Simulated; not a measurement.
A cold calorimeter or bolometer resolves small energies when its absorber holds little heat, and in an insulator that falls as (T/Θ)³.

The yardstick is Si. A cube of 1 mm edge at 2 K; all rows have a gap at this level.

Where the numbers come from: Debye temperature: PBEsol, elastic tensor, Hill average; volume per atom, density: PBEsol, relaxed cell.

Runs started from generated or typed cells of the structure named: La2O3; sapphire; TiO2; Si. No claim is made that these are known or stable phases: ZrO2 (Pnma, oP12). Over 15 meV/atom above the lowest phase of their formula at hand: ZrO2 (Pnma, oP12) (27 meV/atom, r²SCAN). Spin–orbit coupling is left out unless named.

```csv
crystal,Debye temperature (K),V (Å³/atom),density (g/cm³)
"ZrO2 (Pnma, oP12)",558,11.77,5.79
La2O3 (P-3m1),337,15.96,6.78
sapphire (α-Al2O3),1000,8.56,3.95
TiO2 (anatase),575,11.31,3.91
"Si (diamond type), reference",624,20.05,2.33
```

Definitions used: C per volume = 1944 J/(K·mol)(T/Θ)³/(0.6022 V) = 3228 (T/Θ)³/V; thermodynamic noise = √(k_B T² C_total); relative noise = noise/noise_ref.

Question: Work out C, noise and relative noise for TiO2.

Answer: 
C = 3228 × (2/575)³/11.31 = 1.201e-5 J/K per cm³; noise: 2 × √(1.3806×10⁻²³ × 1.201e-5 × 0.00100)/1.602×10⁻¹⁹ = 5084 eV; relative noise: 5084/3377 = 1.51.

Question: Which order results for relative noise (lowest first)?

Answer: The same steps for every row:

```csv
crystal,C (J/K per cm³),noise (eV),noise (relative)
"ZrO2 (Pnma, oP12)",1.263e-5,5213,1.54
La2O3 (P-3m1),4.228e-5,9538,2.8
sapphire (α-Al2O3),3.017e-6,2548,0.75
TiO2 (anatase),1.201e-5,5084,1.51
"Si (diamond type), reference",5.301e-6,3377,1.00
```

In order of relative noise, lowest first: sapphire (0.75 ± 0.045), Si (1.00 ± 0.060), TiO2 (1.51 ± 0.091) ≈ ZrO2 (Pnma, oP12) (1.54 ± 0.093), La2O3 (2.8 ± 0.17). The ± follows from allowances picked for this note (Debye temperature 4 %, volume per atom 1 %), carried to first order and added in quadrature, each row's own inputs moving alone; ≈ joins neighbours closer than their two ± added in quadrature. 1 of the 4 others clearly beat the reference on this figure.

Θ comes from averaged elastic constants. Free carriers, two-level defects, nuclear spins and metal films add heat capacity that the Debye law lacks. Where several phases of a formula are at hand, those over 0.1 eV/atom above the lowest were not drawn (by r²SCAN where it compared them, else by the largest value; a layered or molecular lowest phase counts only with a dispersion term); other phases could lie lower still. Rows were sampled with a lean to familiar crystals, related or not, whatever their agreement with measurement; tables with many equal figures were not kept. Limits of the draw: gap over 1 eV but for Si, Ge and GaAs, no magnets; for moduli and speeds, an anisotropy index under 2.5, no layered crystals; no unfamiliar magnets, and cubic perovskites only if shown or known to be stable. As a rule kept out of such tables: 4f compounds, open-shell compounds run without a Hubbard term, cells found unstable in the tests at hand, cells close to a higher symmetry, and runs set to a pressure or over 12 % in volume from the crystal's fullest run.
